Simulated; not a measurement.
One crystal and one scan (scan of one atom of the cell) at two levels, PBEsol (plane waves to 420 eV, PAW, scalar-relativistic) and PBE (plane waves to 420 eV, PAW, scalar-relativistic), each from its own relaxed cell and on its own mesh. The cell shown is that of PBEsol.

Mg₂Sn (antifluorite type, space group Fm-3m)

```yaml
crystal:
  lattice:
    - [0.00000, 3.37302, 3.37302]
    - [3.37302, 0.00000, 3.37302]
    - [3.37302, 3.37302, 0.00000]
  atoms:
    - { symbol: Sn, position: [0.00000, 0.00000, 0.00000] }
    - { symbol: Mg, position: [0.25000, 0.25000, 0.25000] }
    - { symbol: Mg, position: [0.75000, 0.75000, 0.75000] }
```

In each cell atom 1 (Sn, nearest neighbour Mg at 2.921 Å; its periodic images, 4.8 Å or more away, move with it) moves by s·(0.000, 0.000, 1.000) (along Cartesian z), the rest being held.

Energies are smeared free energies. Mg2Sn was relaxed with its symmetry unable to fall. With partly filled bands, energies and forces of such displacements shift with the k mesh and the smearing. Percentages come from the unrounded values.

Results of PBEsol:

- Lattice constant a (Å): 6.746
- Force constant k = d²E/ds² at s = 0 (finite differences) (eV/Å²): 4.61
- Shape of the curve: a single well with its minimum at or next to zero displacement

**Question.** Estimate the PBE values.

**Answer.** 
```tsv
quantity	PBE	PBEsol − PBE
Lattice constant a (Å)	6.816	-0.070 (-1.0 %)
Force constant k = d²E/ds² at s = 0 (finite differences) (eV/Å²)	4.24	+0.37 (+8.5 %)
```

PBEsol gives the higher value for: force constant k = d²E/ds² at s = 0. PBEsol gives the lower value for: lattice constant a. (PBEsol) At this level the bands of Mg2Sn touch or barely overlap; measurements give the solid a gap. (PBE) At this level the bands of Mg2Sn touch or barely overlap; measurements give the solid a gap. Both give the same shape of the curve: a single well with its minimum at or next to zero displacement. Neither level is exact: the differences show how much the result hangs on the functional.

(A displaced cell: forces are minus the slopes of the energy, force constants its curvatures, and phonons follow from these.)
